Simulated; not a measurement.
Task: Each is relaxed and computed with plane-wave PAW r²SCAN. Which is the only metal?
A) ZnGeAs2, chalcopyrite
B) K2LiRhF6, Fm-3m (K on 8c, Li on 4b, Rh on 4a, F on 24e)
C) GaGeTe, R-3m (Ga on 6c, Ge on 6c, Te on 6c)
D) GeRh, Pnma (Ge on 4c, Rh on 4c)

Result: D, GeRh, Pnma (Ge on 4c, Rh on 4c). GeRh: metal; K2LiRhF6: gap 2.56 eV (direct); GaGeTe: gap 0.60 eV (direct); ZnGeAs2: gap 0.60 eV (direct). Standing as an ambient phase not checked: GeRh, Pnma (Ge on 4c, Rh on 4c); K2LiRhF6, Fm-3m (K on 8c, Li on 4b, Rh on 4a, F on 24e); GaGeTe, R-3m (Ga on 6c, Ge on 6c, Te on 6c); ZnGeAs2, chalcopyrite. Weakly bound layers, chains or molecules computed without a dispersion correction, so cells and soft constants are ill determined: GaGeTe, R-3m (Ga on 6c, Ge on 6c, Te on 6c). All cells were relaxed under the symmetry of their starts (and spin orders); stability against distortions was not tested throughout. Rows with no word on spin ran without spin polarisation. Scalar-relativistic: spin–orbit coupling is off unless named, which matters more the heavier the elements.

Potentials: the later of the program's two PAW sets.
